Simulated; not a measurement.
Consider the following.

CaF₂ (fluorite)

```cif
data_Ca4F8
_chemical_formula_sum 'Ca4 F8'
_space_group_name_H-M_alt 'Fm-3m'
_space_group_IT_number 225
_space_group_name_Hall '-F 4 2 3'
_cell_length_a 5.42046
_cell_length_b 5.42046
_cell_length_c 5.42046
_cell_angle_alpha 90.000
_cell_angle_beta 90.000
_cell_angle_gamma 90.000
loop_
_atom_site_label
_atom_site_type_symbol
_atom_site_symmetry_multiplicity
_atom_site_Wyckoff_symbol
_atom_site_fract_x
_atom_site_fract_y
_atom_site_fract_z
_atom_site_occupancy
Ca1 Ca 4 a 0.00000 0.00000 0.00000 1
F1 F 8 c 0.25000 0.25000 0.25000 1
```
(The calculation used a cell of 3 atoms; values per cell refer to that cell.)

This relaxed cell (volume V₀) is scaled evenly in all directions, its shape held. Symmetry pins the atoms to their sites.

Method: PBEsol (plane waves to 420 eV, PAW, scalar-relativistic). k mesh 9×9×9 (Γ-centred), Fermi-Dirac smearing 0.05 eV. The energy includes the smearing's −TS. Stress and pressure are positive under compression. CaF2 was relaxed with its symmetry unable to fall. The relaxation of CaF2 began in Pca2_1 and ended in this group. ΔE is measured from the relaxed starting cell.

The scan covers V/V₀ from 0.900 to 1.100 in 11 points.

What is ΔE at V/V₀ = 1.100?

30.0 meV/atom.

What pressure does the cell carry at V/V₀ = 0.900?

11.6 GPa.

What is ΔE at V/V₀ = 0.900?

43.6 meV/atom.

(A scan under strain: stresses follow from slopes of the energy per volume, elastic moduli from its curvatures.)
